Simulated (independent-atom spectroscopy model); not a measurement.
Calculated: angle-resolved photoelectron peak ratio of a uniform film on a substrate, with effective attenuation lengths from TPP-2M inelastic mean free paths (nominal band gaps) corrected for elastic scattering by the single-scattering albedo, Dirac-Hartree-Slater cross sections, magic-angle geometry in the dipole approximation. Angles are from the surface normal. Film ZnO (4.99 g/cm³) on SiC (3.21 g/cm³), photon energy 1486.7 eV, peaks Zn 2p3/2 (film) and C 1s (substrate).

Attenuation lengths: 0.925 nm for the film peak in the film, 2.01 nm for the substrate peak in the film and 2.32 nm in the substrate.

Question: The model is R = R∞·[1 − exp(−d/(L_f cos θ))]/exp(−d/(L_s cos θ)), with L_f and L_s the lengths of the film and substrate peaks in the film, and R∞ = 5.833 the ratio of the two bulk signals. How thick is the film?

| emission angle (°) | film/substrate ratio |
| --- | --- |
| 0 | 17.8 |
| 10 | 18.2 |
| 20 | 19.4 |
| 30 | 22.0 |
| 40 | 26.7 |
| 45 | 30.7 |
| 50 | 36.7 |
| 55 | 46.2 |

Answer: d = 2.4 nm. At normal emission 1 − exp(−d/L_f) = 0.925 and exp(−d/L_s) = 0.303, which gives R ≈ 17.8.
